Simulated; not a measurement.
C:
```
C
1.0
   -2.43779     3.90574     1.60766
    2.43779    -3.90574     1.60766
    2.43779     3.90574    -1.60766
C
8
Cartesian
  1.21889   5.16772  -0.80383
  1.21889   2.64377   0.80383
 -1.21889   2.64377   0.80383
  1.21889   1.26198   0.80383
  2.43779   0.57160   1.20778
  2.43779   3.33414   1.20778
  0.00000   3.33414   0.39988
  0.00000   0.57160   0.39988
```

Relaxed with PBEsol. Special points in fractions of this cell's reciprocal vectors: Γ (0.000, 0.000, 0.000); X (0.500, -0.500, 0.500); F0 (0.347, -0.347, 0.653); Σ0 (-0.347, 0.347, 0.347); Λ0 (0.292, 0.292, -0.292); G0 (0.708, -0.292, 0.292); R (0.000, 0.500, 0.000); W (0.250, 0.250, 0.250); S (0.500, 0.000, 0.000); T (0.000, 0.000, 0.500).

**Question.** List the band energies nearest the Fermi level at these points for plane-wave PAW PBEsol.

**Answer.** In eV from the Fermi level; about four levels below and three above (degenerate sets whole), none deeper than 8.9 eV; points with the same levels are listed once.

| k | below | above |
|---|---|---|
| Γ | -2.53 -2.38 -1.38 -1.00 | 0.60 1.85 4.89 |
| X | -4.67 -2.28 -2.11 -0.65 | 1.66 3.87 4.09 |
| F0 | -3.89 -2.53 -2.04 -0.72 | 0.74 3.69 4.02 |
| Λ0 | -4.75 -4.39 -1.98 -1.12 | 1.39 2.71 3.77 |
| R | -5.20 -4.62 -3.70 -0.41 | 0.51 4.12 4.48 |
| W | -4.83 -4.83 -2.35 -2.35 | 2.22 2.22 5.45 5.45 |
| S | -4.64 -3.68 -2.12 -1.47 | 1.03 2.91 4.87 |
| T | -2.99 -2.99 -1.56 -1.56 | 1.53 1.53 5.19 5.19 |

Space group Imma. The start of the workflow was typed in or built on a structure type; neither database checked (COD, Materials Project) lists it. It is not the phase usual at ambient conditions (space group No. 194, 227). The cell was relaxed with PBEsol under the symmetry of its start; of distortions, only those at the zone centre were tested. The Fermi level of a semimetal is unsure by some 0.05 eV on such meshes.

Potentials: the earlier of the program's two PAW sets. The files were generated under PBE; for other functionals the program regenerates the frozen cores, and for LDA and PBEsol the local potential too.
